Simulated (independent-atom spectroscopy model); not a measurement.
Neutron scattering length density of SrAl₂

Material: SrAl₂, density 3.123 g/cm³ (from a DFT-relaxed cell). Calculated from tabulated bound coherent scattering lengths (real part) and cross sections, with absorption scaled as 1/v; nuclear scattering only.

Wavelength 10 Å.

| Quantity | Value |
| --- | --- |
| Scattering length density | 1.85 × 10⁻⁶ Å⁻² |
| Critical q | 0.00964 Å⁻¹ |
| Absorption coefficient | 0.129 cm⁻¹ |
| Incoherent coefficient | 0.00102 cm⁻¹ |
| N × coherent cross section (no crystal structure) | 0.122 cm⁻¹ |
| 1/e length, absorption and incoherent | 77.1 mm |
| X-ray scattering length density at Cu Kα (rₑNΣf₁, Henke) | 24.0 × 10⁻⁶ Å⁻² |
